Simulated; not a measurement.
Question: Monolayer Yb (P4/mbm in the vacuum cell, 4 atoms; Yb with 5 neighbours) is relaxed with the unnamed program at the PBE level (PAW). What in-plane lattice and thickness result?

Answer: a = 7.225 Å; 0.00 Å between the outermost nuclei.

Electronic character: metallic. Work function: 2.67 eV.

The layer was typed in or built on a layer type; whether it exists free-standing was not checked. It is flat by the symmetry kept. The cell was relaxed with PBE under the symmetry of its start; whether a distortion lowers the energy is not shown. The workflow began spin-polarised and lost its moments. The 4f shell is in the valence. No Hubbard U is applied. Spin–orbit coupling is left out wherever it is not named.

Potentials: the later of the program's two PAW sets.
